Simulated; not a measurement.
With DFT-PBEsol with PAW potentials, Ag in the hexagonal phase (P6/mmm; Ag on 2e, Ag on 2d, Ag on 3f) relaxes to a = 5.264 Å, c = 5.139 Å.

Electronic character: metallic (no gap).

The bulk modulus is 1050 kbar. The relaxed-ion elastic constants in GPa are C11 = 161, C12 = 92.0, C13 = 59.5, C33 = 200, C44 = -60.8.

The start of the workflow was typed in or built on a structure type; neither database checked (COD, Materials Project) lists it. It is not the phase usual at ambient conditions (space group No. 225). The cell was relaxed with PBEsol under the symmetry of its start. At this level the phase is mechanically unstable. No spin polarisation was allowed. As this level gives no gap, shear constants depend on the k-mesh and smearing (Fermi–Dirac, 0.1 eV here). Axis ratios of metals converge slowly with the k-mesh, so a and c are less sure than the volume. Scalar-relativistic: spin–orbit coupling is off unless named, which matters more the heavier the elements.

Potentials: the earlier of the program's two PAW sets. The files were generated under PBE; for other functionals the program regenerates the frozen cores, and for LDA and PBEsol the local potential too.
